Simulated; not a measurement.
# Relaxation: CmIr₂

Input:

```yaml
crystal:
  lattice:
    - [-0.013199, 3.822201, 3.783174]
    - [3.855148, 0.022579, 3.747397]
    - [3.853409, 3.784685, 0.024318]
  atoms:
    - { symbol: Ir, position: [0.623321, 0.633714, 0.623451] }
    - { symbol: Ir, position: [0.109222, 0.658632, 0.603216] }
    - { symbol: Ir, position: [0.640775, 0.619989, 0.124392] }
    - { symbol: Ir, position: [0.621619, 0.13182, 0.619744] }
    - { symbol: Cm, position: [0.997913, 0.010034, 0.990154] }
    - { symbol: Cm, position: [0.240595, 0.251388, 0.248551] }
kpoints:
  mp_grid: { grid: [4, 4, 4], shift: [0.5, 0.0, 0.5] }
magnetization:
  spin_polarized: true
scf:
  occupations: { method: fermi_dirac }
  lower_state_search: "off"
hamiltonian:
  pseudopotentials: { kind: paw }
  xc: pbe
basis:
  ecutwfc: 420
  fft_grid_basis: typed
relax:
  max_steps: 60
  cell: { p_target: 0.0 }
  f_tol: 0.03
output:
  forces: true
  stress: true
  eigenvalues: true
  populations: true
  elf: true
  write_potential: true
  volumetric_format: npy
  dos:
    e_range: [-12, 8]
    de: 0.05
    projected: { site_lists: { Cm: [Cm], Ir: [Ir] } }
  write_density: true
  bader: false
checkpoint:
  read: saved_state
```

Run with:

```bash
dft run input.yaml --threads 2 --pin off --max-ram 4096MiB --backend cpu --events-out ev --progress --plain --runs-dir out
```

Origin of the cell: a strained cell with displaced atoms, so it need not be a known compound.

The smearing width isn't typed, so it takes its default of 0.1 eV.

The saved state is a converged single point of the same cell, with its larger moments on Cm5 down, Cm6 up.

Steps («new basis» is an SCF on plane waves selected anew at the same cell):

```json
{"step": "1", "ΔF (meV/atom)": "0.0", "max force component (eV/Å)": "1.041", "P (GPa)": "2.21", "volume (Å³)": "109.89", "SCF iterations": "8", "step was": "accepted"}
{"step": "2", "ΔF (meV/atom)": "-10.0", "max force component (eV/Å)": "0.663", "P (GPa)": "-1.82", "volume (Å³)": "111.98", "SCF iterations": "10", "step was": "accepted"}
{"step": "3", "ΔF (meV/atom)": "-22.4", "max force component (eV/Å)": "0.022", "P (GPa)": "0.19", "volume (Å³)": "110.64", "SCF iterations": "9", "step was": "accepted"}
{"step": "4", "ΔF (meV/atom)": "-22.4", "max force component (eV/Å)": "0.002", "P (GPa)": "0.00", "volume (Å³)": "110.75", "SCF iterations": "7", "step was": "accepted"}
{"step": "5", "ΔF (meV/atom)": "-22.5", "max force component (eV/Å)": "0.002", "P (GPa)": "0.00", "volume (Å³)": "110.75", "SCF iterations": "7", "step was": "new basis"}
```

Step 1, with forces in eV/Å:

```xyz
6
Lattice="-0.013 3.822 3.783 3.855 0.023 3.747 3.853 3.785 0.024" Properties=species:S:1:pos:R:3:forces:R:3 pbc="T T T" step=1
Ir    4.837    4.756    4.748    0.004   -0.291   -0.552
Ir    4.862    2.715    2.896   -0.706    1.041    0.230
Ir    2.861    2.934    4.751    0.152   -0.495   -0.049
Ir    2.888    4.724    2.861    0.638   -0.341   -0.181
Cm    3.841    7.562    3.837   -0.032    0.026   -0.047
Cm    1.924    1.866    1.858   -0.055    0.060    0.599
```

Step 2, with forces in eV/Å:

```xyz
6
Lattice="0.042 3.802 3.820 3.842 0.007 3.856 3.845 3.841 0.003" Properties=species:S:1:pos:R:3:forces:R:3 pbc="T T T" step=2
Ir    4.862    4.746    4.787   -0.080    0.109    0.374
Ir    4.806    2.836    2.933    0.335   -0.384   -0.236
Ir    2.906    2.846    4.822   -0.035   -0.001    0.201
Ir    2.947    4.714    2.867   -0.391    0.351    0.009
Cm    3.893    7.607    3.819   -0.027    0.042    0.316
Cm    1.919    1.888    2.022    0.198   -0.116   -0.663
```

Step 3, with forces in eV/Å:

```xyz
6
Lattice="0.000 3.800 3.813 3.813 -0.001 3.814 3.815 3.802 -0.002" Properties=species:S:1:pos:R:3:forces:R:3 pbc="T T T" step=3
Ir    4.783    4.716    4.784   -0.012    0.001    0.018
Ir    4.773    2.811    2.885    0.010   -0.007   -0.003
Ir    2.870    2.822    4.797   -0.002   -0.022   -0.007
Ir    2.868    4.713    2.881    0.003    0.006    0.005
Cm    3.824    7.565    3.837    0.001    0.002   -0.003
Cm    1.917    1.861    1.933   -0.001    0.021   -0.009
```

Step 5, with forces in eV/Å:

```xyz
6
Lattice="0.000 3.802 3.816 3.816 0.000 3.816 3.816 3.803 0.000" Properties=species:S:1:pos:R:3:forces:R:3 pbc="T T T" step=5
Ir    4.780    4.717    4.795    0.000    0.000    0.001
Ir    4.780    2.815    2.888   -0.001    0.001   -0.001
Ir    2.871    2.816    4.795    0.001   -0.002    0.000
Ir    2.872    4.717    2.886    0.000    0.001    0.001
Cm    3.826    7.569    3.841    0.000   -0.001    0.000
Cm    1.918    1.865    1.933   -0.001    0.001    0.000
```

```yaml
Free_energy_lowered_by: 22.5 meV/atom
Volume_change: 0.78 %
Final_pressure: 0.00 GPa
Relaxation_steps_listed: 5
Site_moments_at_the_end_small_spheres_which_read_low: Cm5 -6.6, Cm6 +6.6 μB
Total_moment: 0.00 μB
```

Caveats: f shells without a U or exact exchange are poorly placed; no spin-orbit coupling, though heavy elements are present; the k mesh is coarse if the cell is a metal; the program can leave such a cell on a higher state.

It ran for 3 min on 2 threads of Arm Neoverse V1 (shared host), peak memory 0.64 GiB, from a saved density.
